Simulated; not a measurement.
Ca (bcc (W type), space group No. 229) is relaxed with the unnamed program at the r²SCAN level (PAW). What lattice parameters of the conventional cell result?

a = 4.425 Å.

Space group Im-3m (bcc (W type)). This is a known high-temperature phase of the composition, computed here at zero pressure and temperature. Symmetry was held in the r²SCAN relaxation; its stability against distortions is not shown here.

Potentials: the earlier of the program's two PAW sets.
